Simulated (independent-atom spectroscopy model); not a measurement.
**TbMoBrO₄: calculated X-ray and electron spectroscopy data**

Density 5.157 g/cm³ (from a DFT-relaxed cell); formula mass 399 g/mol; mass fractions Tb 39.9 %, Mo 24.1 %, Br 20.0 %, O 16.0 %.

**Microprobe k-ratios.** Simulated microprobe data: single-scattering Monte Carlo (8000 tracks, Dirac elastic cross sections, Joy-Luo stopping), k-ratios against notional pure-element standards, absorption on the way out, no fluorescence or Coster-Kronig feeding. H to Be give no line. Absorption of lines under 1 keV comes from tables that are poor there, so their k-ratios are uncertain by tens of per cent; lines near an edge of the matrix are ill-defined too.

Beam 20 keV at normal incidence, take-off angle 40°.

```tsv
line	mass share (%)	k-ratio	k / mass fraction	escaping fraction	mean depth (nm)
Tb Lα	39.9	0.354	0.89	0.93	450
Mo Lα	24.1	0.163	0.68	0.52	540
Br Lα	20.0	0.105	0.52	0.35	570
O Kα	16.0	0.0426	0.27	0.11	600
```

**Electron backscattering and penetration.** Simulated by single-scattering Monte Carlo in a thick homogeneous target (6000 tracks per energy, so values carry statistical noise): Dirac partial-wave elastic cross sections of free atoms and continuous slowing down by the Joy-Luo formula, without straggling or secondary electrons. Tracks are followed down to 3 % of the beam energy or 100 eV, whichever is larger.

Beam tilt 30° from the normal.

| beam (keV) | backscatter coefficient | mean exit energy / beam energy | depth holding 99 % of tracks (nm) | median deposition depth (nm) | radius holding 90 % of exits (nm) |
| --- | --- | --- | --- | --- | --- |
| 3 | 0.37 | 0.71 | 93 | 26 | 50 |
| 10 | 0.39 | 0.73 | 580 | 170 | 320 |
| 20 | 0.40 | 0.74 | 1800 | 500 | 1000 |

Of two timed runs behind this (inputs of 28 atoms), the shorter took 0.73 s of wall time and the longer 0.81 s, on one thread of Intel Xeon at 2.6 GHz. The hosts were shared with other jobs, which can slow a run.
